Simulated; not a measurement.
Input:

Input:
```yaml
crystal:
  lattice:
    - [0.0, 3.2506196655, 3.2506196655]
    - [3.2506196655, 0.0, 3.2506196655]
    - [3.2506196655, 3.2506196655, 0.0]
  atoms:
    - { symbol: Na, position: [0.25, 0.25, 0.25] }
    - { symbol: Na, position: [0.75, 0.75, 0.75] }
    - { symbol: S, position: [0.0, 0.0, 0.0] }
kpoints:
  mp_grid: { grid: [6, 6, 6] }
hamiltonian:
  xc: hse06
  pseudopotentials: { kind: paw }
scf:
  occupations: { method: gaussian, width: 0.01 }
relax:
  f_tol: 0.01
  max_steps: 60
  cell: { stress_tol: 0.016 }
output: { eigenvalues: true }
```

Output (shortened):

```
Pseudopotential: Na, paw, valence charge 9
Pseudopotential: S, paw, valence charge 6
Functional definition: HSE06
Crystal: 3 atoms, lattice volume = 68.696 Å³
Basis set: ecut = 420 eV, 1363 PW (Γ), exchange–correlation on 64×64×64 points (8 copies of the dense FFT grid, shifted against one another)
Bands: 16, of which v1, the nominal top of the filled ones, is band 12 counted from 1 (11 counted from 0)
Symmetry: 48 space group operations
Space group: Fm-3m (ITA 225), of the structure as read, at distance tolerance 4.1e-5 Å
k-points: 16 of 216
SCF 1 stopped early in 2 iterations: F = -3878.134826 eV  dr2 = 1.17e-4
Crystal: 3 atoms, lattice volume = 68.696 Å³
Exchange kernel: α = 0.2500, screened, ω = 0.2079 Å⁻¹, Wigner–Seitz truncation, v(0) = 1046.9027 eV·Å³, q-mesh 6×6×6, nearest image of the exchange supercell L …
Frozen-core exchange: fock
SCF 2 stopped early in 5 iterations: F = -3879.136534 eV  dr2 = 6.83e-7
hybrid outer 1: dexx = +3.436e-3 eV, tail = 1.09e-5 eV
Crystal: 3 atoms, lattice volume = 68.696 Å³
Exchange kernel: α = 0.2500, screened, ω = 0.2079 Å⁻¹, Wigner–Seitz truncation, v(0) = 1046.9027 eV·Å³, q-mesh 6×6×6, nearest image of the exchange supercell L …
Frozen-core exchange: fock
SCF 3 stopped early in 6 iterations: F = -3879.136406 eV  dr2 = 9.54e-12
hybrid outer 2: dexx = +1.352e-7 eV, tail = 2.67e-9 eV, Δε = 2.82e-3 eV (about 5.94e-5 eV left of the loop's levels)
Crystal: 3 atoms, lattice volume = 68.696 Å³
Exchange kernel: α = 0.2500, screened, ω = 0.2079 Å⁻¹, Wigner–Seitz truncation, v(0) = 1046.9027 eV·Å³, q-mesh 6×6×6, nearest image of the exchange supercell L …
Frozen-core exchange: fock
SCF 4 converged in 3 iterations: F = -3879.136406 eV  dr2 = 1.47e-12
  Residual-converged pass: ⟨swp⟩=3.9  Hψ=682  notcnv=0  max |occ|·‖R‖ = 9.9e-9 eV (tolerance 1.0e-8 eV)  dr2=1.48e-12  dr2_onsite=1.16e-13  max |Δocc| = 0.0e0
hybrid outer 3: dexx = +1.867e-11 eV, tail = 3.62e-12 eV, Δε = 1.36e-5 eV (about 8.00e-7 eV left of the loop's levels)
relax step   1: F+E_penalty+E_count = -3879.13640597 eV  Δ(F+E_penalty+E_count) = +0.000e0 eV  max|allowed force component| = 8.481e-18 eV/Å  Δτ_max = 0.0000 Å  P = +0.306 GPa  Ω = 68.696 Å³  (16 SCF iters, accepted)
Crystal: 3 atoms, lattice volume = 69.204 Å³
Exchange kernel: α = 0.2500, screened, ω = 0.2079 Å⁻¹, Wigner–Seitz truncation, v(0) = 1046.9040 eV·Å³, q-mesh 6×6×6, nearest image of the exchange supercell L …
Frozen-core exchange: fock
SCF 5 stopped early in 4 iterations: F = -3879.136988 eV  dr2 = 3.89e-6
hybrid outer 1: dexx = +7.589e-3 eV, tail = 2.43e-5 eV
Crystal: 3 atoms, lattice volume = 69.204 Å³
Exchange kernel: α = 0.2500, screened, ω = 0.2079 Å⁻¹, Wigner–Seitz truncation, v(0) = 1046.9040 eV·Å³, q-mesh 6×6×6, nearest image of the exchange supercell L …
Frozen-core exchange: fock
SCF 6 converged in 7 iterations: F = -3879.136997 eV  dr2 = 1.13e-12
  Residual-converged pass: ⟨swp⟩=3.6  Hψ=650  notcnv=0  max |occ|·‖R‖ = 9.7e-9 eV (tolerance 1.0e-8 eV)  dr2=1.12e-12  dr2_onsite=1.36e-14  max |Δocc| = 0.0e0
hybrid outer 2: dexx = +1.785e-7 eV, tail = 2.23e-8 eV, Δε = 2.95e-3 eV (about 1.08e-4 eV left of the loop's levels)
Crystal: 3 atoms, lattice volume = 69.204 Å³
Exchange kernel: α = 0.2500, screened, ω = 0.2079 Å⁻¹, Wigner–Seitz truncation, v(0) = 1046.9040 eV·Å³, q-mesh 6×6×6, nearest image of the exchange supercell L …
Frozen-core exchange: fock
SCF 7 converged in 3 iterations: F = -3879.136998 eV  dr2 = 1.78e-12
  Residual-converged pass: ⟨swp⟩=3.2  Hψ=645  notcnv=0  max |occ|·‖R‖ = 9.2e-9 eV (tolerance 1.0e-8 eV)  dr2=1.81e-12  dr2_onsite=1.56e-13  max |Δocc| = 0.0e0
hybrid outer 3: dexx = +5.775e-11 eV, tail = 4.95e-12 eV, Δε = 1.49e-5 eV (about 6.47e-7 eV left of the loop's levels), ΔF = 1.85e-17 eV/Å (tail 5.49e-18)
relax step   2: F+E_penalty+E_count = -3879.13699754 eV  Δ(F+E_penalty+E_count) = -5.916e-4 eV  max|allowed force component| = 4.857e-17 eV/Å  Δτ_max = 0.0000 Å  P = +0.079 GPa  Ω = 69.204 Å³  energy of the carried Pulay correction = -1.855e-5 eV  (14 SCF iters, accepted)
Crystal: 3 atoms, lattice volume = 69.382 Å³
Exchange kernel: α = 0.2500, screened, ω = 0.2079 Å⁻¹, Wigner–Seitz truncation, v(0) = 1046.9045 eV·Å³, q-mesh 6×6×6, nearest image of the exchange supercell L …
Frozen-core exchange: fock
SCF 8 stopped early in 4 iterations: F = -3879.137035 eV  dr2 = 4.69e-7
hybrid outer 1: dexx = +9.241e-4 eV, tail = 2.96e-6 eV
Crystal: 3 atoms, lattice volume = 69.382 Å³
Exchange kernel: α = 0.2500, screened, ω = 0.2079 Å⁻¹, Wigner–Seitz truncation, v(0) = 1046.9045 eV·Å³, q-mesh 6×6×6, nearest image of the exchange supercell L …
Frozen-core exchange: fock
SCF 9 converged in 7 iterations: F = -3879.137036 eV  dr2 = 1.30e-13
  Residual-converged pass: ⟨swp⟩=3.0  Hψ=639  notcnv=0  max |occ|·‖R‖ = 9.6e-9 eV (tolerance 1.0e-8 eV)  dr2=1.31e-13  dr2_onsite=2.43e-15  max |Δocc| = 0.0e0
hybrid outer 2: dexx = +2.198e-8 eV, tail = 2.72e-9 eV, Δε = 1.04e-3 eV (about 3.82e-5 eV left of the loop's levels)
Crystal: 3 atoms, lattice volume = 69.382 Å³
Exchange kernel: α = 0.2500, screened, ω = 0.2079 Å⁻¹, Wigner–Seitz truncation, v(0) = 1046.9045 eV·Å³, q-mesh 6×6×6, nearest image of the exchange supercell L …
Frozen-core exchange: fock
SCF 10 converged in 2 iterations: F = -3879.137036 eV  dr2 = 4.88e-13
  Residual-converged pass: ⟨swp⟩=3.7  Hψ=657  notcnv=0  max |occ|·‖R‖ = 9.7e-9 eV (tolerance 1.0e-8 eV)  dr2=4.96e-13  dr2_onsite=8.84e-14  max |Δocc| = 0.0e0
hybrid outer 3: dexx = +6.878e-12 eV, tail = 1.29e-12 eV, Δε = 5.27e-6 eV (about 3.26e-7 eV left of the loop's levels), ΔF = 2.08e-17 eV/Å (tail 6.36e-6)
relax step   3: F+E_penalty+E_count = -3879.13703581 eV  Δ(F+E_penalty+E_count) = -3.827e-5 eV  max|allowed force component| = 3.932e-17 eV/Å  Δτ_max = 0.0000 Å  P = +0.001 GPa  Ω = 69.382 Å³  energy of the carried Pulay correction = -2.500e-5 eV  (13 SCF iters, accepted)
Crystal: 3 atoms, lattice volume = 69.382 Å³
Exchange kernel: α = 0.2500, screened, ω = 0.2079 Å⁻¹, Wigner–Seitz truncation, v(0) = 1046.9045 eV·Å³, q-mesh 6×6×6, nearest image of the exchange supercell L …
Frozen-core exchange: fock
SCF 11 converged in 4 iterations: F = -3879.137061 eV  dr2 = 2.11e-12
hybrid outer 1: dexx = +9.489e-9 eV, tail = 9.57e-11 eV
Crystal: 3 atoms, lattice volume = 69.382 Å³
Exchange kernel: α = 0.2500, screened, ω = 0.2079 Å⁻¹, Wigner–Seitz truncation, v(0) = 1046.9045 eV·Å³, q-mesh 6×6×6, nearest image of the exchange supercell L …
Frozen-core exchange: fock
SCF 12 converged in 2 iterations: F = -3879.137061 eV  dr2 = 7.46e-14
  Residual-converged pass: ⟨swp⟩=4.0  Hψ=722  notcnv=0  max |occ|·‖R‖ = 9.8e-9 eV (tolerance 1.0e-8 eV)  dr2=9.37e-14  dr2_onsite=1.24e-14  max |Δocc| = 0.0e0
hybrid outer 2: dexx = +5.400e-13 eV, tail = 1.92e-13 eV, Δε = 8.74e-6 eV (about 4.22e-7 eV left of the loop's levels)
relax step   4: F+E_penalty+E_count = -3879.13706147 eV  Δ(F+E_penalty+E_count) = -2.566e-5 eV  max|allowed force component| = 4.048e-17 eV/Å  Δτ_max = 0.0000 Å  P = +0.001 GPa  Ω = 69.382 Å³  stress off target by 8.79e-4 GPa  SCF on the basis re-selected at …
hybrid SCF converged: 2 outer / 6 inner (+0 warm-up), last move |dexx| = 5.40e-13 eV, tail = 1.92e-13 eV
Stability not checked (fock_operator)
Free energy (F): -3879.137061 eV
Frozen-core exchange: fock
Harris-Foulkes:  -3879.137061 eV  (|F-HF|=3.18e-12)
Internal energy: -3879.137061 eV  (E = F + TS)
E sigma→0 (E₀):  -3879.137061 eV
Fermi energy:    3.115764 eV
--- Per-component energies (eV) ---
  E_band       = -503.967562
  E_kinetic    = 350.357217
  E_local      = -2819.119463  (includes V_loc(G=0)·N_el)
  E_nonlocal   = 258.966290
  E_hartree    = 1022.814537
  E_xc         = -142.077617
  E_vxc        = -151.859043  (∫ρ·V_xc dr)
  E_exx        = -97.328306  (= α·E_x^exact, valence–valence)
  E_paw        = -1064.512788  (= ΣΔE_a)
  E_vpaw       = 6.715027  (= ΣTr[D̂ρ^β])
  E_aug_tail   = -0.000046  (compensation charges beyond the density's cutoff)
  E_ewald      = -1388.075713
  E_core_change = -0.161173  (= ΣΔE_core)
  E_smearing   =  0.000000  (= −TS)
  E_closure    = 0.000000  (closes the sum)
  Σ components = -3879.137061   (vs F -3879.137061, Δ=0.00e0)
--- Forces (eV/Å), atoms counted from 1 ---
  atom   1  Na     0.00000000     0.00000000     0.00000000
  atom   2  Na     0.00000000     0.00000000     0.00000000
  atom   3  S      0.00000000     0.00000000     0.00000000
  max |Σ_I F_I| component: 5.78e-18 eV/Å
--- Stress (GPa, compression-positive) ---
        0.000879       0.000000       0.000000
        0.000000       0.000879       0.000000
        0.000000       0.000000       0.000879
  P = ⅓ Tr σ = 0.0009 GPa (0.009 kbar)
--- Band table (eV; the first three rows and the last of 16) ---
  k-point 0: bands = ["-52.9184", "-52.9068", "-23.1125", "-23.1125", "-23.1125", "-23.0609", "-23.0609", "-23.0609", "-9.8361", "1.3631", "1.3631", "1.3631", "4.8684", "10.3019", "10.3019", "10.3019"]
  k-point 1: bands = ["-52.9176", "-52.9075", "-23.1106", "-23.1093", "-23.1093", "-23.0662", "-23.0646", "-23.0646", "-9.7698", "0.7718", "1.3245", "1.3245", "5.6386", "9.9370", "10.3973", "10.3973"]
  k-point 2: bands = ["-52.9155", "-52.9096", "-23.1045", "-23.1004", "-23.1004", "-23.0790", "-23.0745", "-23.0745", "-9.6323", "-0.0657", "1.2505", "1.2505", "6.8073", "9.2905", "9.9024", "9.9024"]
  k-point 15: bands = ["-52.9135", "-52.9115", "-23.1364", "-23.1274", "-23.1068", "-23.0714", "-23.0521", "-23.0489", "-9.4737", "0.0157", "0.5456", "0.7658", "6.8241", "9.1905", "10.4123", "10.5289"]
--- Relaxed structure (3 steps of the walk, 3 accepted, 1 SCFs on fresh bases) ---
  F+E_penalty+E_count = -3879.13706147 eV   max|allowed force component| = 4.048e-17 eV/Å   (the final SCF, on the basis selected at the relaxed cell)
  cell:  # Å, volume = 69.3824 Å³
    - [0.0, 3.2614185341211037, 3.2614185341211037]
    - [3.2614185341211037, 0.0, 3.2614185341211037]
    - [3.2614185341211037, 3.2614185341211037, 0.0]
  atoms:
    - { symbol: Na, position: [0.25, 0.25, 0.25] }
    - { symbol: Na, position: [0.75, 0.75, 0.75] }
    - { symbol: S, position: [0.0, 0.0, 0.0] }
```

Cost: roughly 4 core-minutes on shared cores.

Symmetry was held in the HSE06 relaxation.

Potentials: the later of the program's two PAW sets.

The program is a plane-wave DFT code.
